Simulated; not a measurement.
NbCuN$_{2}$ in space group R-3m (No. 166; Nb on 3b, Cu on 3a, N on 6c), plane-wave PAW PBEsol. The conduction-band minimum lies at L, with 3 equivalent valleys. Second derivatives d²E/dk² of the lowest band at one valley (eV·Å²), along Cartesian directions:

```csv
direction,d²E/dk²
[100],26.33
[010],39.49
[001],29.80
[110],32.93
[101],28.08
[011],7.904
```

Find the principal effective masses, the density-of-states mass and the conductivity mass.

Off-diagonal terms follow from H_xy = H[110] − (H_xx + H_yy)/2, and m*/mₑ = 7.620 eV·Å² over each eigenvalue: 0.12, 0.29, 1.0. One valley's DOS mass (m₁m₂m₃)^(1/3) = 0.33, conductivity mass 3/(Σ 1/mᵢ) = 0.24 mₑ.

What effective density of states Nc follows at 300 K for parabolic valleys?

Nc = 2.509e19 × 3 × (0.33)^(3/2) ≈ 1.4e19 cm⁻³.

With the computed static dielectric constant 175 (mean of the diagonal), estimate a hydrogenic donor's binding energy and radius.

E = 13.606 eV × 0.24/175² ≈ 0.11 meV; a = 0.529 Å × ε/m* ≈ 390 Å. Semilocal masses tend to be too small where the gap is.

The start of the workflow was typed in or built on a structure type; neither database checked (COD, Materials Project) lists it. Whether it is the stable phase at ambient conditions was not checked. The cell was relaxed with PBEsol under the symmetry of its start; of distortions, only those at the zone centre were tested. The workflow began spin-polarised and lost its moments. Scalar-relativistic: spin–orbit coupling is off unless named, which matters more the heavier the elements.

Potentials: the earlier of the program's two PAW sets. The files were generated under PBE; for other functionals the program regenerates the frozen cores, and for LDA and PBEsol the local potential too.
